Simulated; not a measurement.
According to DFT-r²SCAN with PAW potentials, CdTe in the hexagonal phase (P6_422; Cd on 3c, Te on 3d) relaxes to a = 4.562 Å, c = 10.470 Å. Against the elements it lies at -0.47 eV/atom, with no fitted shifts.

It is gapped at this level: 0.59 eV (indirect). The valence maximum lies at A and the conduction minimum at Γ. The screened hybrid HSE06 puts the gap at 0.87 eV. Gap from r²SCAN with spin–orbit coupling: 0.50 eV. Electrons at the band edge weigh 0.054, 0.077, 0.077 mₑ (principal values). The hole mass is 0.28, 0.28, 0.50 mₑ (principal values).

Bader charges are Cd +0.63, Te -0.63 e.

The first step of the workflow began from a Materials Project structure, measured or hypothetical; the Crystallography Open Database copy checked does not list it. It is not the phase usual at ambient conditions (space group No. 216). The cell was relaxed with r²SCAN under the symmetry of its start; its stability against distortions is not shown here. Point labels and valley counts follow the cell and symmetry of the run, lower than the named group. The references are the lowest solids computed at this level, not always the standard phases. Spin–orbit coupling is left out wherever it is not named.

Potentials: the earlier of the program's two PAW sets. The files were generated under PBE; for other functionals the program regenerates the frozen cores, and for LDA and PBEsol the local potential too.
